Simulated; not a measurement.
Given:

BiTe (rock salt, space group No. 225), a = 6.394 Å, b = 6.394 Å, c = 6.394 Å, α = 90.00°, β = 90.00°, γ = 90.00°; the cell used has 2 atoms.

This is the PBEsol-relaxed structure.

All from PBEsol in a plane-wave PAW code, unless another level is named. Predict the electronic character.

metallic (no gap).

And the formation energy from the elements (no fitted shifts)?

-0.080 eV/atom.

Give the density of states at the Fermi level.

0.76 states/eV per atom (mean over ±0.08 eV).

What about the gap with spin–orbit coupling?

none (metallic).

Space group Fm-3m (rock salt). The first step of the workflow began from a Materials Project structure, measured or hypothetical; the Crystallography Open Database files this formula in space group No. 225, but the cells were not matched. Whether it is the stable phase at ambient conditions was not checked. The cell was relaxed with PBEsol under the symmetry of its start; of distortions, only those at the zone centre were tested. With an odd number of electrons in the cell and no spin polarisation, the count alone makes it a metal. The references are the lowest solids computed at this level, not always the standard phases. Scalar-relativistic: spin–orbit coupling is off unless named, which matters more the heavier the elements.

Potentials: the earlier of the program's two PAW sets. The files were generated under PBE; for other functionals the program regenerates the frozen cores, and for LDA and PBEsol the local potential too.
